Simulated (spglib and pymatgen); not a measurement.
# AlIr in Pm-3m

Space group Pm-3m (No. 221); a = b = c = 2.9945 Å, α = β = γ = 90.00°

```
atom  site  symmetry       x       y       z
----  ----  --------  ------  ------  ------
Al      1a      m-3m  0.0000  0.0000  0.0000
Ir      1b      m-3m  0.5000  0.5000  0.5000
```

The cell is strained by -2 % along [111]; perpendicular directions and fractional coordinates are kept.

### Question
What space group results, and how do the sites split?

### Answer
Trigonal, point group -3m (order 12, from 48), Pearson symbol hR2. (No energy is implied.) Sites in one of the equivalent settings:

Space group R-3m, hexagonal axes (No. 166); a = b = 4.2349 Å, c = 5.0830 Å, α = β = 90.00°, γ = 120.00°

| atom | site | symmetry | x | y | z |
|---|---|---|---|---|---|
| Al | 3a | -3m | 0.0000 | 0.0000 | 0.0000 |
| Ir | 3b | -3m | 0.0000 | 0.0000 | 0.5000 |

The structure is the DFT-relaxed one (GGA, GGA+U or r2SCAN) of Materials Project entry mp-1885. Analysis: spglib and pymatgen, 0.01 Å.
